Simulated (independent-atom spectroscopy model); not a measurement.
# MnAs: photoelectron survey

Material: MnAs, density 7.514 g/cm³ (from a DFT-relaxed cell). Simulated survey. Each area is atoms × Dirac-Hartree-Slater cross section × dipole angular factor (unpolarised light) × TPP-2M mean free path, with flat transmission and tabulated elemental binding energies, so there are no chemical shifts. The TPP-2M gap parameter is set to 0, which shortens the paths if the solid is an insulator. At this photon energy non-dipole terms are ignored and TPP-2M is extrapolated. Listed are full shells bound by more than 14 eV, with kinetic energy above 150 eV and area above 1 % of the strongest (a doublet is listed only if both partners pass the cuts on binding and kinetic energy, and then whole if its stronger partner passes 1 %); Auger lines and the 2s levels of N, O and F are left out, and shallow levels are bands in real solids.

Conditions: photon energy 2984.3 eV, 54.7° between source and analyser.

```tsv
binding energy (eV)	assignment	relative intensity
41.7	As 3d	5.8
47.2	Mn 3p	7.8
82.3	Mn 3s	6.1
141.2	As 3p3/2	17.7
146.2	As 3p1/2	9.4
204.7	As 3s	12.9
638.7	Mn 2p3/2	37.0
649.9	Mn 2p1/2	19.4
769.1	Mn 2s	33.7
1323.6	As 2p3/2	100.0
1359.1	As 2p1/2	52.2
1527.0	As 2s	46.2
```
